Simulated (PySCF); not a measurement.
# What different calculations give for HFSi (SMILES F[SiH])

**Molecular properties.** Dipole moment: 1.01 D (B3LYP/def2-TZVPD, PySCF) [1]. Dipole moment: 0.87 D (PBE/def2-TZVPD, PySCF) [1]. Dipole moment: 0.86 D (PBE/def2-TZVPD, PySCF) [2]. Dipole moment: 0.98 D (ωB97X/def2-TZVPD, PySCF) [2]. Dipole moment: 0.99 D (ωB97X/def2-TZVPD, PySCF) [1]. Highest occupied level: -6.86 eV (B3LYP/def2-TZVPD, PySCF) [1]. Highest occupied level: -5.89 eV (PBE/def2-TZVPD, PySCF) [2]. Highest occupied level: -5.89 eV (PBE/def2-TZVPD, PySCF) [1]. Highest occupied level: -9.32 eV (ωB97X/def2-TZVPD, PySCF) [2]. Highest occupied level: -9.32 eV (ωB97X/def2-TZVPD, PySCF) [1]. Mean static polarisability: 32.7 bohr³ (B3LYP/def2-TZVPD, PySCF) [1]. Mean static polarisability: 33.7 bohr³ (PBE/def2-TZVPD, PySCF) [2]. Mean static polarisability: 33.7 bohr³ (PBE/def2-TZVPD, PySCF) [1]. Mean static polarisability: 32.7 bohr³ (ωB97X/def2-TZVPD, PySCF) [1]. Mean static polarisability: 32.6 bohr³ (ωB97X/def2-TZVPD, PySCF) [2]. Orbital gap: 3.94 eV (B3LYP/def2-TZVPD, PySCF) [1]. Orbital gap: 2.31 eV (PBE/def2-TZVPD, PySCF) [1]. Orbital gap: 2.31 eV (PBE/def2-TZVPD, PySCF) [2]. Orbital gap: 8.78 eV (ωB97X/def2-TZVPD, PySCF) [2]. Orbital gap: 8.78 eV (ωB97X/def2-TZVPD, PySCF) [1].

[1] gas phase, geometry r2SCAN-D4/def2-TZVPD. [2] gas phase, geometry PBE0-D3(BJ)/def2-TZVPD.

Levels differ between rows, so values are not all on one footing.
